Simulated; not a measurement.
Candidates compared on computed values. The pitch of a micro-beam scales with √(E/ρ), and the ratio of shear to bulk modulus hints at brittleness.

TiN serves as the reference. A doubly clamped beam 10 μm long and 500 nm thick, first flexural mode, no residual stress.

Where the numbers come from: K, G: PBE, elastic tensor, Hill average; density, volume per atom: PBE, relaxed cell.

Runs started from generated or typed cells of the structure named: 2H-SiC; AlN. Over 15 meV/atom above the lowest phase of their formula at hand: TiSi2 (24 meV/atom, r²SCAN). Spin–orbit coupling is left out unless named.

| crystal | K (GPa) | G (GPa) | density (g/cm³) | V (Å³/atom) |
|---|---|---|---|---|
| 2H-SiC | 213 | 184 | 3.17 | 10.50 |
| Be2C (Fm-3m) | 202 | 230 | 2.46 | 6.76 |
| MoSi2 (I4/mmm) | 204 | 179 | 6.20 | 13.58 |
| AlN (wurtzite) | 193 | 120 | 3.20 | 10.65 |
| TiSi2 (Fddd) | 142 | 114 | 4.06 | 14.17 |
| TiN (rock salt), reference | 277 | 187 | 5.37 | 9.57 |
| WSi2 (I4/mmm) | 218 | 187 | 9.72 | 13.67 |

The figures follow from the printed values by these rules: Pugh ratio k = G/K (over about 0.57 points to brittle, under it to ductile behaviour); E = 9KG/(3K + G); bar speed = √(E/ρ); f = 1.028 √(E/ρ) t/L², in MHz for km/s, nm and μm.

Q: From the table, find G/K, E, bar speed and beam frequency for MoSi2.

A: 
k = 179/204 = 0.88; E = 9 × 204 × 179/(3 × 204 + 179) = 415.5 GPa; bar speed: √(415.5/6.20) = 8.19 km/s; f = 1.028 × 8.19 × 500/10² = 42.1 MHz.

Q: Which order results for beam frequency (highest first)?

A: The same steps for every row:

| crystal | k = G/K | E (GPa) | bar speed (km/s) | beam frequency (MHz) |
|---|---|---|---|---|
| 2H-SiC | 0.86 | 428.6 | 11.63 | 59.8 |
| Be2C (Fm-3m) | 1.14 | 500 | 14.26 | 73.3 |
| MoSi2 (I4/mmm) | 0.88 | 415.5 | 8.19 | 42.1 |
| AlN (wurtzite) | 0.62 | 298.2 | 9.65 | 49.6 |
| TiSi2 (Fddd) | 0.80 | 270 | 8.15 | 41.9 |
| TiN (rock salt), reference | 0.68 | 457.9 | 9.23 | 47.4 |
| WSi2 (I4/mmm) | 0.86 | 436.3 | 6.70 | 34.4 |

Ranking by beam frequency, highest first: Be2C (73.3 ± 3.2), 2H-SiC (59.8 ± 2.7), AlN (49.6 ± 2.3) ≈ TiN (47.4 ± 2.2), MoSi2 (42.1 ± 1.9) ≈ TiSi2 (41.9 ± 1.9), WSi2 (34.4 ± 1.6). The ± follows from allowances picked for this note (K 10 %, G 10 %, density 4 %), carried to first order and added in quadrature; ≈ joins neighbours closer than their two ± added in quadrature. 2 of the 6 others clearly beat the reference on this figure.

Q: How does K vary with volume per atom across these crystals?

A: The usual expectation is that K falls with volume per atom (bulk modulus is bond energy per volume, so short bonds count steeply). These rows show that weakly (rank correlation −0.32 over 7 rows); without Be2C it is −0.60.

Polycrystal averages of solids that hold B, C, N, O or Si, with a universal anisotropy index under 0.8. Film stress and anchors shift real frequencies, and Pugh's ratio is a rule of thumb. Where several phases of a formula are at hand, those over 0.1 eV/atom above the lowest were not drawn (by r²SCAN where it compared them, else by the largest value; a layered or molecular lowest phase counts only with a dispersion term); other phases could lie lower still. The rows are a sample and no shortlist: familiar crystals first, some related and some not, whatever their agreement with measurement; tables with many equal figures were not kept. Limits of the draw: G over 60 GPa and over half of K, three elements at most and B, C, N, O or Si among them, no carbonates, anisotropy index under 0.8; for moduli and speeds, an anisotropy index under 2.5, no layered crystals; no unfamiliar magnets, and cubic perovskites only if shown or known to be stable. As a rule kept out of such tables: 4f compounds, open-shell compounds run without a Hubbard term, cells found unstable in the tests at hand, cells close to a higher symmetry, and runs set to a pressure or over 12 % in volume from the crystal's fullest run.
